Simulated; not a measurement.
NbAu$_{2}$ (space group P6/mmm)

```
NbAu2
1.0
    4.68744     0.00000     0.00000
   -2.34372     4.05944     0.00000
    0.00000     0.00000     2.76720
Nb Au
1 2
Direct
  0.00000   0.00000   0.00000
  0.66667   0.33333   0.50000
  0.33333   0.66667   0.50000
```

The slice is a (-1 1 0 0) plane (indices of the conventional cell) through the point (0.000, 0.000, 0.000) (fractional), spanned by u = [001] and v = [110] in vectors of this cell: u (2.77 Å) and v (4.69 Å, at 90° to u). It covers one period; positions are fractions (u, v).

All values below come from PBE (plane waves to 420 eV, PAW, scalar-relativistic). k mesh 12×12×17. Near the nuclei the fields are pseudised (PAW); where an atom keeps semicore shells as valence, they peak there. NbAu2 is run without spin polarisation. NbAu2 was relaxed with its symmetry unable to fall. Spin-orbit coupling is left out, though Au is heavy.

Task: What is the ELF at the midpoint of the shortest Nb–Nb line in this plane (2.77 Å)?

Result: 0.36.

Task: What is the valence density on the shortest Nb–Nb line in this plane (2.77 Å), at its midpoint?

Result: 0.39 e/Å³.

Task: Predict the map of the electron localisation function (ELF) on the slice.

Result: 
```
|xxxxxx997744333333447799xxxx|
|xxxx9988553322332233558899xx|
|9999886633112222221133668899|
|8877552200112222221100225577|
|3322110000112233221100001122|
|0000000011222233222211000000|
|0000001122222222222222110000|
|0000111122222222222222111100|
|0011111122222222222222111111|
|0011111111222222222211111111|
|0000111111112222221111111100|
|0000111111111122111111111100|
|0000111111112222221111111100|
|0011111111222222222211111111|
|0011111122222222222222111111|
|0000111122222222222222111100|
|0000001122222222222222110000|
|0000000011222233222211000000|
|3322110000112233221100001122|
|8877552200112222221100225577|
|9999886633112222221133668899|
|xxxx9988553322332233558899xx|
|xxxxxx997744333333447799xxxx|
|xxxxxx998844333333448899xxxx|
```
Scale: ten equal steps from 0.12 (start of '0') to 0.79 (end of '9'), in the order '0123456789'. Values: electron localisation function (ELF). The map has 14 points along u (two characters each, u = 0 at the left) and 24 along v (v = 0 in the bottom row). Points within 0.5 Å of a nucleus are blanked (x), as the pseudised field means little there.
